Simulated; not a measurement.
Pr:
```
CELL_PARAMETERS angstrom
      3.14657     0.00000     0.00000
     -1.57329     2.72501     0.00000
      0.00000     0.00000     7.37844
ATOMIC_POSITIONS crystal
  Pr 0.00000 0.79182 0.83333
  Pr 0.20818 0.20818 0.50000
  Pr 0.79182 0.00000 0.16667
```
The run started spin-polarised and ended ferromagnetic.

Relaxed with LDA. Special points in fractions of this cell's reciprocal vectors: Γ (0.000, 0.000, 0.000); M (0.500, 0.000, 0.000); K (0.333, 0.333, 0.000); A (0.000, 0.000, 0.500); L (0.500, 0.000, 0.500); H (0.333, 0.333, 0.500).

List the band energies nearest the Fermi level at these points for plane-wave PAW LDA.

In eV from the Fermi level; about four levels below and three above (degenerate sets whole), none deeper than 8.9 eV; points with the same levels are listed once.

```
k                            below                     above
---  -----------------------------  ------------------------
Γ ↑        -0.35 -0.35 -0.32 -0.10            0.00 0.00 0.05
M ↑        -0.51 -0.29 -0.28 -0.12            0.09 0.10 0.12
K ↑        -0.32 -0.30 -0.30 -0.05       0.01 0.01 0.15 0.15
A ↑        -0.41 -0.41 -0.25 -0.02  0.02 0.02 0.18 0.18 0.18
L ↑        -0.36 -0.30 -0.05 -0.01            0.03 0.09 0.23
H ↑  -0.19 -0.19 -0.17 -0.11 -0.11            0.02 0.29 0.29
Γ ↓              -2.18 -1.65 -1.65            0.11 0.24 0.24
M ↓        -2.19 -1.80 -1.24 -0.91            0.27 0.58 0.70
K ↓              -1.80 -1.75 -1.75       0.43 0.54 0.62 0.62
A ↓              -1.64 -1.64 -1.59            0.11 0.11 0.13
L ↓        -2.52 -1.66 -1.41 -0.40            0.13 0.45 0.50
H ↓              -1.71 -1.71 -0.01            0.18 0.18 0.43
```

Space group P3_221. The first step of the workflow began from a Materials Project structure, measured or hypothetical; the Crystallography Open Database copy checked does not list it. It is not the phase usual at ambient conditions (space group No. 194). The cell was relaxed with LDA under the symmetry of its start; whether a distortion lowers the energy is not shown. The final state is ferromagnetic, the only order run, not a proven ground state. Caveat: open 4f shells can settle in a state that is not the lowest. No Hubbard U is applied: plain LDA makes the 4f electrons itinerant, with bands at the Fermi level, and the relaxed cell is far too dense for ambient praseodymium, whose 4f electrons are localised. Spin–orbit coupling is left out wherever it is not named.

Potentials: the later of the program's two PAW sets.
